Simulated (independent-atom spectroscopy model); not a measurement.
# X-ray reflectivity of Ir / MgO

Calculated: specular X-ray reflectivity by Parratt recursion with Névot-Croce roughness and Henke factors; no beam divergence or background; θ is the grazing angle of incidence, not 2θ. Photon energy 8047.8 eV; layers from the top.

| layer | density (g/cm³) | thickness (nm) | roughness of its top (nm) |
| --- | --- | --- | --- |
| Ir | 19.39 | 10.1 | 0.49 |
| MgO | 3.58 | substrate | 0.35 |

(θ (°), log₁₀ R): (0.100, -0.02), (0.150, -0.02), (0.200, -0.03), (0.250, -0.04), (0.300, -0.06), (0.350, -0.07), (0.400, -0.09), (0.450, -0.13), (0.500, -0.18), (0.550, -0.29), (0.600, -0.52), (0.650, -1.02), (0.700, -1.91), (0.750, -1.66), (0.800, -1.41), (0.850, -1.42), (0.900, -1.61), (0.950, -1.99), (1.000, -2.68), (1.050, -3.27), (1.100, -2.57), (1.150, -2.30), (1.200, -2.24), (1.250, -2.33), (1.300, -2.57), (1.350, -3.00), (1.400, -3.91), (1.450, -4.04), (1.500, -3.29), (1.550, -3.02), (1.600, -2.96), (1.650, -3.03), (1.700, -3.23), (1.750, -3.61), (1.800, -4.40), (1.850, -5.28), (1.900, -4.08), (1.950, -3.73), (2.000, -3.61), (2.050, -3.64)

The reflectivity stays below one half from 0.6° on. Away from its ends the grid shows 4 minima deeper than 0.02 in log₁₀ R, and log₁₀ R is -3.6 at 2.05°.
